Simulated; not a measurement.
InP (zinc blende, space group No. 216) under volume change, plane-wave PAW PBEsol, scaled uniformly.

```tsv
V (Å³/atom)	E − E(relaxed) (meV/atom)	P (GPa)	gap on the k-mesh (eV)
23.110	51.2	7.83	1.06
23.871	21.4	4.77	0.89
24.633	(withheld)	(withheld)	(withheld)
25.395	0.0	0.00	0.56
26.157	4.5	-1.85	0.41
26.919	(withheld)	(withheld)	(withheld)
27.681	36.5	-4.71	0.10
```

Fill in the missing entries.


- 26.919, E − E(relaxed) (meV/atom): 17.1
- 26.919, P (GPa): -3.40
- 26.919, gap on the k-mesh (eV): 0.25
- 24.633, E − E(relaxed) (meV/atom): 5.0
- 24.633, P (GPa): 2.19
- 24.633, gap on the k-mesh (eV): 0.73

What does a third-order Birch–Murnaghan fit give for V₀, B₀ and B′?

V₀ = 25.40 Å³/atom, B₀ = 66.7 GPa, B′ = 4.6.

How does the gap respond to pressure near equilibrium?

dE_g/d ln V ≈ -5.3 eV, so dE_g/dP = −(dE_g/d ln V)/B₀ ≈ 80 meV/GPa (for the gap sampled on this mesh).

Space group F-43m (zinc blende). The cell was relaxed with PBEsol under the symmetry of its start. Spin–orbit coupling is left out wherever it is not named.

Potentials: the earlier of the program's two PAW sets. The files were generated under PBE; for other functionals the program regenerates the frozen cores, and for LDA and PBEsol the local potential too.
